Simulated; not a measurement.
Input file for the program:

Input:
```yaml
crystal:
  lattice:
    - [3.0176221796, 0.0, 0.0]
    - [-1.5088110898, 2.6397348147, 0.0]
    - [0.0, 0.0, 38.0]
  periodic: [true, true, false]
  atoms:
    - { symbol: S, position: [0.0, 0.0, 0.4223335808] }
    - { symbol: W, position: [0.6666666667, 0.3333333333, 0.4647838938] }
    - { symbol: C, position: [0.0, 0.0, 0.5] }
    - { symbol: W, position: [0.3333333333, 0.6666666667, 0.5352161062] }
    - { symbol: S, position: [0.0, 0.0, 0.5776664192] }
kpoints:
  mp_grid: { grid: [24, 24, 1] }
hamiltonian:
  xc: r2scan
  dispersion: d4
  pseudopotentials: { kind: paw }
scf:
  occupations: { method: gaussian, width: 0.05 }
relax:
  f_tol: 0.005
  max_steps: 150
output:
  eigenvalues: true
  stress: true
  write_potential: true
  volumetric_format: []
```

Output (shortened):

```
WARN output.stress: scf.convergence.dr2_threshold = 2.5e-8 eV (the default of a walk held to its f_tol) is looser than the 5e-10 eV advised for a printed …
Pseudopotential: S, paw, valence charge 6
Pseudopotential: W, paw, valence charge 14
Pseudopotential: C, paw, valence charge 4
Functional definition: r2SCAN
Crystal: 5 atoms, lattice volume = 302.697 Å³
Basis set: ecut = 500 eV, 7787 PW (Γ), exchange–correlation on 96×96×1152 points (64 copies of the dense FFT grid, shifted against one another)
Bands: 27, of which v1, the nominal top of the filled ones, is band 22 counted from 1 (21 counted from 0)
Symmetry: 4 space group operations
Space group: C2/m (ITA 12), of the structure as read, at distance tolerance 6.7e-5 Å
k-points: 157 of 576
SCF iter   1: F=—  HF=-22860.666869 eV  |F-HF|=—  |Δ(HF+E_count)|=         —  Δρ=5.43e-3  dr2=1.38e-1  dr2_τ=2.60e-1  ethr=1.77e-3  ⟨swp⟩=13.8  Hψ=35333  notcnv=0
preconditioner: auto → LDOS
SCF iter   2: F=—  HF=-22860.839457 eV  |F-HF|=—  |Δ(HF+E_count)|=   1.73e-1  Δρ=2.94e-3  dr2=9.79e-2  dr2_τ=4.32e-3  ethr=3.15e-4  ⟨swp⟩=4.4  Hψ=12765  notcnv=0  defer=138
SCF iter   3: F=—  HF=-22860.829032 eV  |F-HF|=—  |Δ(HF+E_count)|=   1.04e-2  Δρ=1.38e-3  dr2=2.52e-2  dr2_τ=5.89e-4  ethr=2.23e-4  ⟨swp⟩=4.8  Hψ=10647  notcnv=0  defer=138
SCF iter   4: F=—  HF=-22860.827257 eV  |F-HF|=—  |Δ(HF+E_count)|=   1.77e-3  Δρ=5.12e-4  dr2=1.30e-3  dr2_τ=2.47e-4  ethr=5.73e-5  ⟨swp⟩=2.8  Hψ=7441  notcnv=0  defer=139
SCF iter   5: F=—  HF=-22860.827371 eV  |F-HF|=—  |Δ(HF+E_count)|=   1.14e-4  Δρ=1.86e-4  dr2=1.46e-4  dr2_τ=1.04e-5  ethr=2.96e-6  ⟨swp⟩=3.6  Hψ=10259  notcnv=0  defer=139
SCF iter   6: F=—  HF=-22860.827377 eV  |F-HF|=—  |Δ(HF+E_count)|=   6.45e-6  Δρ=4.06e-5  dr2=1.07e-5  dr2_τ=3.62e-7  ethr=3.32e-7  ⟨swp⟩=3.3  Hψ=8870  notcnv=0  defer=138
SCF iter   7: F=-22860.827380 eV  HF=-22860.827380 eV  |F-HF|=2.22e-7  |Δ(HF+E_count)|=   2.39e-6  Δρ=1.28e-5  dr2=2.95e-7  dr2_τ=9.82e-8  ethr=1.42e-9  ⟨swp⟩=28.7  Hψ=69420  notcnv=0
SCF 1 converged in 7 iterations: F = -22860.827380 eV  dr2 = 2.95e-7
relax step   1: F+E_penalty+E_count = -22860.82737987 eV  Δ(F+E_penalty+E_count) = +0.000e0 eV  max|allowed force component| = 1.149e-1 eV/Å  Δτ_max = 0.0000 Å  (7 SCF iters, dr2 threshold 6.25e-7 eV, accepted)
Crystal: 5 atoms, lattice volume = 302.697 Å³
iter 1 solved again at ethr=4.94e-6 eV; its pass at ethr=3.10e-3 eV (dr2=2.17e-3 eV) is discarded
SCF iter   1: F=—  HF=-22860.821709 eV  |F-HF|=—  |Δ(HF+E_count)|=         —  Δρ=7.74e-4  dr2=1.93e-3  dr2_τ=2.35e-2  ethr=4.94e-6  ⟨swp⟩=4.0  Hψ=19279  notcnv=0  defer=142
preconditioner: auto → LDOS
SCF iter   2: F=—  HF=-22860.828778 eV  |F-HF|=—  |Δ(HF+E_count)|=   7.07e-3  Δρ=5.43e-4  dr2=5.21e-3  dr2_τ=1.64e-4  ethr=4.40e-6  ⟨swp⟩=3.8  Hψ=11616  notcnv=0  defer=142  recentre
SCF iter   3: F=—  HF=-22860.828297 eV  |F-HF|=—  |Δ(HF+E_count)|=   4.80e-4  Δρ=4.21e-4  dr2=1.41e-3  dr2_τ=2.42e-5  ethr=4.40e-6  ⟨swp⟩=3.7  Hψ=8828  notcnv=0  defer=142
SCF iter   4: F=—  HF=-22860.828215 eV  |F-HF|=—  |Δ(HF+E_count)|=   8.24e-5  Δρ=5.69e-5  dr2=1.81e-5  dr2_τ=3.77e-6  ethr=3.20e-6  ⟨swp⟩=2.9  Hψ=6543  notcnv=0  defer=142
SCF iter   5: F=—  HF=-22860.828215 eV  |F-HF|=—  |Δ(HF+E_count)|=   4.21e-7  Δρ=3.35e-5  dr2=2.51e-6  dr2_τ=1.98e-7  ethr=4.11e-8  ⟨swp⟩=3.5  Hψ=10322  notcnv=0  defer=142
SCF iter   6: F=—  HF=-22860.828215 eV  |F-HF|=—  |Δ(HF+E_count)|=   9.19e-7  Δρ=2.13e-5  dr2=1.56e-6  dr2_τ=2.04e-7  ethr=1.88e-9  ⟨swp⟩=30.2  Hψ=63774  notcnv=0
SCF iter   7: F=-22860.828215 eV  HF=-22860.828215 eV  |F-HF|=7.09e-8  |Δ(HF+E_count)|=   3.99e-7  Δρ=7.06e-6  dr2=1.56e-7  dr2_τ=6.19e-9  ethr=1.88e-9  ⟨swp⟩=16.4  Hψ=52056  notcnv=0
SCF 2 converged in 7 iterations: F = -22860.828215 eV  dr2 = 1.56e-7
relax step   2: F+E_penalty+E_count = -22860.82821502 eV  Δ(F+E_penalty+E_count) = -8.352e-4 eV  max|allowed force component| = 5.382e-2 eV/Å  Δτ_max = 0.0168 Å  (7 SCF iters, dr2 threshold 8.26e-7 eV, accepted)
Crystal: 5 atoms, lattice volume = 302.697 Å³
SCF iter   1: F=—  HF=-22860.827125 eV  |F-HF|=—  |Δ(HF+E_count)|=         —  Δρ=3.15e-4  dr2=3.15e-4  dr2_τ=5.09e-3  ethr=7.27e-6  ⟨swp⟩=3.8  Hψ=13288  notcnv=0  defer=142
preconditioner: auto → LDOS
SCF iter   2: F=—  HF=-22860.828833 eV  |F-HF|=—  |Δ(HF+E_count)|=   1.71e-3  Δρ=1.87e-4  dr2=6.08e-4  dr2_τ=2.13e-5  ethr=7.15e-7  ⟨swp⟩=3.1  Hψ=10667  notcnv=0  defer=142
SCF iter   3: F=—  HF=-22860.828812 eV  |F-HF|=—  |Δ(HF+E_count)|=   2.14e-5  Δρ=1.22e-4  dr2=3.43e-4  dr2_τ=5.51e-6  ethr=7.15e-7  ⟨swp⟩=3.9  Hψ=9363  notcnv=0  defer=142
SCF iter   4: F=—  HF=-22860.828774 eV  |F-HF|=—  |Δ(HF+E_count)|=   3.80e-5  Δρ=5.14e-5  dr2=4.62e-5  dr2_τ=2.09e-7  ethr=7.15e-7  ⟨swp⟩=2.5  Hψ=5170  notcnv=0  defer=142
SCF iter   5: F=—  HF=-22860.828767 eV  |F-HF|=—  |Δ(HF+E_count)|=   6.99e-6  Δρ=1.44e-5  dr2=2.26e-6  dr2_τ=2.80e-8  ethr=1.05e-7  ⟨swp⟩=3.0  Hψ=7241  notcnv=0  defer=142
SCF iter   6: F=-22860.828767 eV  HF=-22860.828767 eV  |F-HF|=1.11e-8  |Δ(HF+E_count)|=   9.09e-8  Δρ=3.88e-6  dr2=3.70e-8  dr2_τ=2.18e-8  ethr=4.11e-10  ⟨swp⟩=25.5  Hψ=64345  notcnv=0
SCF 3 converged in 6 iterations: F = -22860.828767 eV  dr2 = 3.70e-8
relax step   3: F+E_penalty+E_count = -22860.82876710 eV  Δ(F+E_penalty+E_count) = -5.521e-4 eV  max|allowed force component| = 6.013e-3 eV/Å  Δτ_max = 0.0065 Å  (6 SCF iters, dr2 threshold 1.81e-7 eV, accepted)
Crystal: 5 atoms, lattice volume = 302.697 Å³
SCF iter   1: F=—  HF=-22860.828767 eV  |F-HF|=—  |Δ(HF+E_count)|=         —  Δρ=1.28e-5  dr2=4.07e-7  dr2_τ=6.96e-6  ethr=1.27e-8  ⟨swp⟩=3.9  Hψ=12758  notcnv=0
preconditioner: auto → LDOS
SCF iter   2: F=—  HF=-22860.828770 eV  |F-HF|=—  |Δ(HF+E_count)|=   2.37e-6  Δρ=4.89e-6  dr2=2.57e-7  dr2_τ=7.49e-9  ethr=9.26e-10  ⟨swp⟩=3.1  Hψ=10847  notcnv=0
SCF iter   3: F=—  HF=-22860.828770 eV  |F-HF|=—  |Δ(HF+E_count)|=   1.89e-8  Δρ=3.51e-6  dr2=2.51e-7  dr2_τ=4.88e-9  ethr=5.83e-10  ⟨swp⟩=3.4  Hψ=8586  notcnv=0
SCF iter   4: F=—  HF=-22860.828770 eV  |F-HF|=—  |Δ(HF+E_count)|=   2.38e-8  Δρ=1.32e-6  dr2=2.54e-8  dr2_τ=3.19e-10  ethr=5.70e-10  ⟨swp⟩=2.4  Hψ=5205  notcnv=0
SCF iter   5: F=-22860.828770 eV  HF=-22860.828770 eV  |F-HF|=6.08e-10  |Δ(HF+E_count)|=  1.53e-10  Δρ=3.64e-7  dr2=7.30e-10  dr2_τ=3.93e-11  ethr=5.68e-11  ⟨swp⟩=19.8  Hψ=48588  notcnv=0
SCF 4 converged in 5 iterations: F = -22860.828770 eV  dr2 = 7.30e-10
relax step   4: F+E_penalty+E_count = -22860.82876975 eV  Δ(F+E_penalty+E_count) = -2.648e-6 eV  max|allowed force component| = 1.847e-3 eV/Å  Δτ_max = 0.0003 Å  (5 SCF iters, accepted)
Crystal: 5 atoms, lattice volume = 302.697 Å³
iter 1 solved again at ethr=1.68e-12 eV; its pass at ethr=3.10e-3 eV (dr2=7.41e-10 eV) is discarded
SCF iter   1: F=—  HF=-22860.828770 eV  |F-HF|=—  |Δ(HF+E_count)|=         —  Δρ=3.64e-7  dr2=7.30e-10  dr2_τ=3.92e-11  ethr=1.68e-12  ⟨swp⟩=3.4  Hψ=35666  notcnv=0
preconditioner: auto → LDOS
SCF iter   2: F=-22860.828770 eV  HF=-22860.828770 eV  |F-HF|=2.47e-9  |Δ(HF+E_count)|=  5.75e-10  Δρ=4.04e-7  dr2=3.49e-9  dr2_τ=6.64e-11  ethr=1.66e-12  ⟨swp⟩=14.6  Hψ=40989  notcnv=0
SCF 5 converged in 2 iterations: F = -22860.828770 eV  dr2 = 3.49e-9
WARN: The output density's exchange-correlation potential varies sharply where the density is thin …
the relaxation is at rest under the 4 symmetry operations that the run kept from its start: a minimum is not shown …
SCF converged after 2 iterations
Stability not checked: this state was not tested for a lower state beside it, because too few of the mixer's solves of this state at the end of the SCF gave a …
Free energy (F): -22860.828770 eV
Harris-Foulkes:  -22860.828770 eV  (|F-HF|=2.47e-9)
Internal energy: -22860.827349 eV  (E = F + TS)
E sigma→0 (E₀):  -22860.828060 eV
Entropy (-TS):   -0.001420 eV (-0.284 meV/atom)
Fermi energy:    -5.312121 eV
--- Per-component energies (eV) ---
  E_band       = -1191.526640
  E_kinetic    = 1212.246749
  E_local      = -161402.538196  (includes V_loc(G=0)·N_el)
  E_nonlocal   = 84.364872
  E_hartree    = 79968.234037
  E_xc         = -731.840499
  E_vxc        = -778.148790  (∫ρ·V_xc dr)
  E_paw        = -18505.931949  (= ΣΔE_a)
  E_vpaw       = -283.182672  (= ΣTr[D̂ρ^β])
  E_aug_tail   = -0.000096  (compensation charges beyond the density's cutoff)
  E_vtau       = 39.248285  (kinetic-family band-sum trace: ∫τ·v_τ [+ j·A + Jᵃ·Aᵃ] dr)
  E_ewald      = 76516.710362
  E_disp       = -0.652424  (pairwise vdW)
  E_core_change = -1.420205  (= ΣΔE_core)
  E_smearing   = -0.001420  (= −TS)
  E_closure    =  0.000000  (closes the sum)
  Σ components = -22860.828770   (vs F -22860.828770, Δ=0.00e0)
  [band-id]    e_kinetic+e_local+e_nonlocal+2·e_hartree+e_vxc+e_vpaw+e_augmentation_tail+e_vtau = -1191.541775   (vs E_band -1191.526640, Δ=-1.51e-2)
--- Forces (eV/Å), atoms counted from 1 ---
  atom   1  S      0.00000000    -0.00098614    -0.00019087
  atom   2  W      0.00000000     0.00186562     0.00037469
  atom   3  C      0.00000000     0.00000000     0.00000000
  atom   4  W      0.00000000    -0.00186562    -0.00037469
  atom   5  S      0.00000000     0.00098614     0.00019087
  max |Σ_I F_I| component: 2.17e-19 eV/Å
--- 2D stress c σ (N/m, compression-positive) ---
        3.433327       0.000000       0.000000
        0.000000       0.848418       0.000000
        0.000000       0.000000       0.000000
  P = ½ c Tr σ = 2.1409 N/m
--- Band table (eV; the first three rows and the last of 157) ---
  k-point 0: bands = ["-81.6771", "-81.6643", "-45.5199", "-45.2813", "-45.0600", "-45.0433", "-45.0420", "-45.0252", "-21.5624", "-21.0184", "-18.4967", "-13.7428", "-10.8683", "-9.5713", "-9.4399", "-8.2685", "-8.1226", "-8.0340", "-7.1591", "-7.0596", …
  k-point 1: bands = ["-81.6765", "-81.6638", "-45.5174", "-45.2808", "-45.0697", "-45.0517", "-45.0460", "-45.0270", "-21.5259", "-20.9914", "-18.4861", "-13.6961", "-10.8632", "-9.6501", "-9.4143", "-8.4280", "-8.1048", "-7.9769", "-7.2437", "-7.1331", …
  k-point 2: bands = ["-81.6746", "-81.6622", "-45.5100", "-45.2796", "-45.0980", "-45.0798", "-45.0536", "-45.0321", "-21.4183", "-20.9115", "-18.4549", "-13.5591", "-10.8487", "-9.8719", "-9.3435", "-8.7371", "-8.0587", "-7.9969", "-7.4243", "-7.3144", …
  k-point 156: bands = ["-81.6356", "-81.6314", "-45.5387", "-45.5135", "-45.3474", "-45.2883", "-45.2713", "-45.2296", "-19.0048", "-19.0002", "-17.6651", "-12.4212", "-12.0808", "-11.4614", "-11.0924", "-10.4486", "-9.7044", "-9.5509", "-8.9190", "-8.2439", …
--- Relaxed structure (4 steps of the walk, 4 accepted, 0 SCFs on fresh bases) ---
  F+E_penalty+E_count = -22860.82876975 eV   max|allowed force component| = 1.847e-3 eV/Å
  cell:  # Å, volume = 302.6974 Å³
    - [3.0176221796, 0.0, 0.0]
    - [-1.5088110898, 2.6397348147, 0.0]
    - [0.0, 0.0, 38.0]
  atoms:
    - { symbol: S, position: [-0.0008337745829258611, -0.0016675491658517223, 0.42208058920613145] }
    - { symbol: W, position: [0.666825032825206, 0.33365006565041183, 0.464663924995135] }
    - { symbol: C, position: [0.0, 0.0, 0.5] }
    - { symbol: W, position: [0.33317496717479406, 0.6663499343495881, 0.535336075004865] }
    - { symbol: S, position: [0.0008337745829258611, 0.0016675491658517223, 0.5779194107938684] }
```

Cost: about 11 core-minutes (a rough figure) on shared cores.

This run is a variant of the relaxed cell: strain -1 % along x, +0 % along y, atoms relaxed.

The layer was typed in or built on a layer type; whether it exists free-standing was not checked. The strained cell keeps its size and symmetry.

Potentials: the later of the program's two PAW sets.

The program is a plane-wave DFT code.
